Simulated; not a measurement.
MoN2 in space group R3m (No. 160; Mo on 3a, N on 3a, N on 3a), PBE+D3(BJ) (plane waves, PAW), all energies at zero smearing, with the estimated change up to a 700 eV cutoff added, with one set of potentials and settings (totals compare only within such a set). Cell of 3 atoms (1 Mo, 2 N): -5723.461 eV.

```tsv
element	reference phase	E (eV/atom)
Mo	Im-3m, 1 atoms in the cell	-4956.7390
N	P4_2/mnm, 4 atoms in the cell	-384.0790
```

Formation energy per atom, worked out: (-5723.461 − 1×(-4956.7390) − 2×(-384.0790))/3 = 0.479 eV/atom (46 kJ per mol of atoms), at 0 K, without zero-point energy or fitted corrections.

The start of the workflow was typed in or built on a structure type; neither database checked (COD, Materials Project) lists it. Its standing as an ambient phase is unchecked. The cell was relaxed with PBE+D3(BJ) under the symmetry of its start; its stability against distortions is not shown here. The final state is ferromagnetic, the only order run, not a proven ground state. The cell computed holds one magnetic atom, so no antiferromagnetic order was within reach. Its formation energy is positive at this level, so the cell may be metastable or incomplete. No Hubbard U is applied. The references are the lowest solids computed at this level, not always the standard phases (solids in place of the gases).

Potentials: the later of the program's two PAW sets.
